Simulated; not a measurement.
The end point of a relaxation of Hf. Method: PBEsol (plane waves to 420 eV, PAW, scalar-relativistic).

```
CELL_PARAMETERS angstrom
      3.15907     0.00000     0.00000
     -1.57954     2.73584     0.00000
      0.00000     0.00000     4.99993
ATOMIC_POSITIONS crystal
  Hf 0.33333 0.66667 0.75000
  Hf 0.66667 0.33333 0.25000
```

Problem. Determine the symmetry and give the standard cell with its independent sites.

Solution. Space group P6₃/mmc (No. 194); a = b = 3.159 Å, c = 5.000 Å, α = β = 90.00°, γ = 120.00°

```
atom  site  symmetry       x       y       z
----  ----  --------  ------  ------  ------
Hf      2d      -6m2  0.6667  0.3333  0.2500
```

This is the hcp (Mg type).

Problem. Give the shortest distances between elements (the closest pairs, up to four, under 3.6 Å).

Solution. Hf–Hf 3.09 Å.

* **Volume per atom**: 21.61 Å³
* **Density**: 13.72 g/cm³
* **Band gap**: no gap (metallic)
* **Density of states at the Fermi level**: about 0.70 states/eV/atom (0.05 eV Fermi–Dirac broadening, 17×17×9 k-mesh)

No spin polarisation in the result.

The run could not lose the symmetry of its start; a randomly shaken copy of 2 atoms returns to this structure.

All atoms sit on sites fixed by symmetry, so only the cell could relax.
